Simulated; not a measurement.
Ta2C:
```yaml
crystal:
  lattice:
    - [3.06979, 0.00000, 0.00000]
    - [-1.53490, 2.65852, 0.00000]
    - [0.00000, 0.00000, 31.00000]
  atoms:
    - { symbol: Ta, position: [0.66667, 0.33333, 0.46086] }
    - { symbol: C, position: [0.00000, 0.00000, 0.50000] }
    - { symbol: Ta, position: [0.33333, 0.66667, 0.53914] }
```
Free-standing layer in the xy plane with vacuum along z and no interaction between images.

Relaxed with r²SCAN+D4.

Problem. Tabulate the total density of states from r²SCAN+D4 in a plane-wave PAW code.

Solution. States/eV per cell of 3 atoms, means over 0.25 eV bins, energy of the bin centre from the Fermi level.

```
E (eV)  total
------  -----
-7.85    0.00
-7.60    0.23
-7.35    0.54
-7.10    1.46
-6.85    1.65
-6.60    2.42
-6.35    1.50
-6.10    0.25
-5.85    1.05
-5.60    1.56
-5.35    1.80
-5.10    2.06
-4.85    3.65
-4.60    2.88
-4.35    2.95
-4.10    0.00
-3.85    0.00
-3.60    0.00
-3.35    0.54
-3.10    0.74
-2.85    0.83
-2.60    0.91
-2.35    1.02
-2.10    1.26
-1.85    1.45
-1.60    1.08
-1.35    2.24
-1.10    2.57
-0.85    3.18
-0.60    3.68
-0.35    2.63
-0.10    2.08
0.15     1.21
0.40     1.33
0.65     2.42
0.90     1.71
1.15     1.32
1.40     1.14
1.65     2.34
1.90     2.50
2.15     1.83
2.40     2.06
2.65     4.95
2.90     3.41
3.15     1.40
3.40     3.60
3.65     1.60
3.90     2.91
4.15     4.51
4.40     2.87
```

Space group P-3m1 (1T M2X-type). The layer was typed in or built on a layer type; whether it exists free-standing was not checked. The r²SCAN+D4 relaxation kept the symmetry of its start; its stability against distortions is not shown here. The workflow began spin-polarised and lost its moments. Spin–orbit coupling is left out wherever it is not named.

Potentials: the later of the program's two PAW sets.
